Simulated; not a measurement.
# Relaxing K$_{3}$Al

All numbers below come from an electronic-structure code, DFT PBEsol, scalar-relativistic, plane waves, PAW. Run with 420 eV cutoff, 8×8×8 k-mesh, Gaussian smearing of 0.10 eV, no spin polarisation.

What was changed in AlCu3: Cu → K on all its sites, cell and atoms relaxed.

Command:

```bash
dft run input.yaml --threads 1 --pin off --max-ram 2560MiB --backend cpu --events-out ev --progress --plain --runs-dir out
```

Input:

```yaml
crystal:
  lattice:
    - [5.572039502, 0.0, 0.0]
    - [0.0, 5.572039502, 0.0]
    - [0.0, 0.0, 5.572039502]
  atoms:
    - { symbol: Al, position: [0.0, 0.0, 0.0] }
    - { symbol: K, position: [0.5, 0.5, 0.0] }
    - { symbol: K, position: [0.5, 0.0, 0.5] }
    - { symbol: K, position: [0.0, 0.5, 0.5] }
basis:
  ecutwfc: 420
kpoints:
  mp_grid: { grid: [8, 8, 8] }
hamiltonian:
  xc: pbesol
scf:
  occupations: { method: gaussian, width: 0.1 }
output:
  forces: true
  stress: true
  eigenvalues: true
relax:
  adjacent_minimum: "off"
  f_tol: 0.01
  max_steps: 60
  cell: { stress_tol: 0.1 }
```

F is the free energy. Steps run on the plane waves of an earlier cell, but the last one, and at times one on the way, on a freshly chosen basis, so a repeated geometry can differ a little in energy.

Steps:

```
step F − F(1) (eV) largest force component (eV/Å) V (Å³/atom) P (GPa)
   1         0.0000                           0.000       43.250     0.37
   2        -0.0038                           0.000       43.731     0.27
   3        -0.0085                           0.000       45.111     0.02
   4        -0.0087                           0.000       45.111     0.02
```

Relaxed structure:

```
CELL_PARAMETERS angstrom
5.65086 0.00000 0.00000
0.00000 5.65086 0.00000
0.00000 0.00000 5.65086
ATOMIC_POSITIONS crystal
Al 0.00000 0.00000 0.00000
K 0.50000 0.50000 0.00000
K 0.50000 0.00000 0.50000
K 0.00000 0.50000 0.50000
```

It takes space group Pm-3m (No. 221, cubic). Conventional cell: a = 5.651 Å, b = 5.651 Å, c = 5.651 Å, α = 90.00°, β = 90.00°, γ = 90.00°. Al (site symmetry m-3m) is surrounded by 12 K at 4.00 Å. K (site symmetry 4/mmm) is surrounded by 4 Al at 4.00 Å and 8 K at 4.00 Å.

The run converged. It took 27 s on 1 thread of Arm Neoverse V2 (shared host), peak memory 0.42 GiB.